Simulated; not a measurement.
ZnCu2GeS4 in space group I-4 (No. 82; Pearson symbol tI16) at seven volumes, PBEsol in a plane-wave PAW code, shape and atoms relaxed at each. One row is withheld.

```json
[
 {"V (Å³/atom)": "16.541", "P (GPa)": "10.15", "gap on the k-mesh (eV)": "1.02"},
 {"V (Å³/atom)": "17.086", "P (GPa)": "6.16", "gap on the k-mesh (eV)": "0.87"},
 {"V (Å³/atom)": "17.631", "P (GPa)": "2.81", "gap on the k-mesh (eV)": "0.73"},
 {"V (Å³/atom)": "18.177", "P (GPa)": "0.00", "gap on the k-mesh (eV)": "0.60"},
 {"V (Å³/atom)": "18.722", "P (GPa)": "?", "gap on the k-mesh (eV)": "?"},
 {"V (Å³/atom)": "19.267", "P (GPa)": "-4.34", "gap on the k-mesh (eV)": "0.37"},
 {"V (Å³/atom)": "19.813", "P (GPa)": "-6.00", "gap on the k-mesh (eV)": "0.26"}
]
```

**Question.** Fit the shown pressures and predict the withheld one.

**Answer.** P = (3/2)B₀(x^(7/2) − x^(5/2))[1 + (3/4)(B′ − 4)(x − 1)] with x = (V₀/V)^(2/3). Least squares on the six rows gives V₀ = 18.177 Å³/atom, B₀ = 85.7 GPa, B′ = 4.83. At V = 18.722, x = 0.9805 and P = -2.36 GPa. The run itself gave -2.36 GPa.

**Question.** Do the same for the gap.

**Answer.** A parabola in y = ln(V/V₀) gives E_g = 0.60 + (-4.2)y + (3)y² eV; at y = 0.0295 that is 0.48 eV. The run gave 0.48 eV.

The PBEsol relaxation kept the symmetry of its start. The run is not spin-polarised. Scalar-relativistic: spin–orbit coupling is off unless named, which matters more the heavier the elements.

Potentials: the later of the program's two PAW sets.
